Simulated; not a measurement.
**How far is this AlNi₂ from the hull?**

All numbers below come from DFT PBE, scalar-relativistic, plane waves, PAW. Settings: cutoff 420 eV, Γ-centred meshes spaced at most about 0.3 Å⁻¹, and about 0.25 Å⁻¹ or finer for metals (2π included), Gaussian smearing. Spin is collinear in cells that carry moments; the others ran without spin or lost their moments.

Formation energies are uncorrected and refer to the elements' standard structures at the same level.

Temperature and zero-point effects are left out. Another magnetic order may lie lower.

The competitors are the elements and 7 reference phases of this chemical system (from databases or known types: Al3Ni, Al3Ni2, Al3Ni5, Al4Ni3, AlNi, AlNi2, AlNi3), relaxed at the same level; other known phases may be missing.

The candidate was reached from: Al and Ni ordered on hcp sites.

```yaml
crystal:
  lattice:
    - [2.66908, 0.00000, 0.00000]
    - [-1.33454, 2.31149, 0.00000]
    - [0.00000, 0.00000, 11.65865]
  atoms:
    - { symbol: Al, position: [0.66667, 0.33333, 0.83324] }
    - { symbol: Al, position: [0.66667, 0.33333, 0.16676] }
    - { symbol: Ni, position: [0.33333, 0.66667, 0.66914] }
    - { symbol: Ni, position: [0.33333, 0.66667, 0.00000] }
    - { symbol: Ni, position: [0.33333, 0.66667, 0.33086] }
    - { symbol: Ni, position: [0.66667, 0.33333, 0.50000] }
```

**Question.** Where does it stand against these competitors?

**Answer.** Not stable. Its formation energy is -0.243 eV/atom. The lowest competing mixture at this composition is this:

```json
{"phase": "AlNi3", "space group": "Pm-3m (No. 221)", "source": "Materials Project", "share of atoms": "0.3333", "ΔE_f (eV/atom)": "-0.431"}
{"phase": "Al3Ni5", "space group": "Cmmm (No. 65)", "source": "Materials Project", "share of atoms": "0.6667", "ΔE_f (eV/atom)": "-0.562"}
```

The mixture lies at -0.518 eV/atom, and the candidate lies 0.28 eV/atom above it. The candidate matches no cell in the subsets of the Crystallography Open Database and the Materials Project at hand. The margin is far too high for a likely synthesis. It carries parallel moments up to 0.5 μB.
